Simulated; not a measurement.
A starting guess for CaScO2F:

```yaml
crystal:
  lattice:
    - [4.32240, 0.00000, 0.00000]
    - [0.00000, 4.32240, 0.00000]
    - [0.00000, 0.00000, 4.03640]
  atoms:
    - { symbol: Ca, position: [0.50000, 0.50000, 0.50000] }
    - { symbol: Sc, position: [0.00000, 0.00000, 0.00000] }
    - { symbol: O, position: [0.50000, 0.00000, 0.00000] }
    - { symbol: O, position: [0.00000, 0.50000, 0.00000] }
    - { symbol: F, position: [0.00000, 0.00000, 0.50000] }
```

Task: What pressure does DFT-r²SCAN with PAW potentials find here?

Result: -13.4 GPa.

Task: Cell and atoms are relaxed under the start's symmetry. What changes?

Result: The volume shrinks by 12.4 % and the energy changes by -101 meV/atom; space group P4/mmm. Structure at the end of this first relaxation, on a coarse k-mesh:
```yaml
crystal:
  lattice:
    - [4.07589, 0.00000, 0.00000]
    - [0.00000, 4.07589, 0.00000]
    - [0.00000, 0.00000, 3.97486]
  atoms:
    - { symbol: Ca, position: [0.50000, 0.50000, 0.50000] }
    - { symbol: Sc, position: [0.00000, 0.00000, 0.00000] }
    - { symbol: O, position: [0.50000, 0.00000, 0.00000] }
    - { symbol: O, position: [0.00000, 0.50000, 0.00000] }
    - { symbol: F, position: [0.00000, 0.00000, 0.50000] }
```

The start of the workflow was typed in or built on a structure type; neither database checked (COD, Materials Project) lists it. Whether it is the stable phase at ambient conditions was not checked. Symmetry was held in the r²SCAN relaxation; whether a distortion lowers the energy is not shown. No spin polarisation was allowed.

Potentials: the earlier of the program's two PAW sets. The files were generated under PBE; for other functionals the program regenerates the frozen cores, and for LDA and PBEsol the local potential too.
